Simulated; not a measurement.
A starting guess for AlCo:

```
CELL_PARAMETERS angstrom
      2.94203     0.00000     0.00000
      0.00000     2.94203     0.00000
      0.00000     0.00000     2.94203
ATOMIC_POSITIONS crystal
  Al 0.00000 0.00000 0.00000
  Co 0.50000 0.50000 0.50000
```
Starting moments (μB, in the order of the atoms Al Co): 0.0 3.0.

Question: What pressure does plane-wave PAW PBE find here?

Answer: -13.7 GPa.

Question: Cell and atoms are relaxed under the start's symmetry. What changes?

Answer: The volume shrinks by 8.9 % and the energy changes by -52 meV/atom; space group Pm-3m. Structure at the end of this first relaxation, on a coarse k-mesh:
```
CELL_PARAMETERS angstrom
      2.85220     0.00000     0.00000
      0.00000     2.85220     0.00000
      0.00000     0.00000     2.85220
ATOMIC_POSITIONS crystal
  Al 0.00000 0.00000 0.00000
  Co 0.50000 0.50000 0.50000
```

Symmetry was held in the PBE relaxation. The workflow began spin-polarised and lost its moments.

Potentials: the later of the program's two PAW sets.
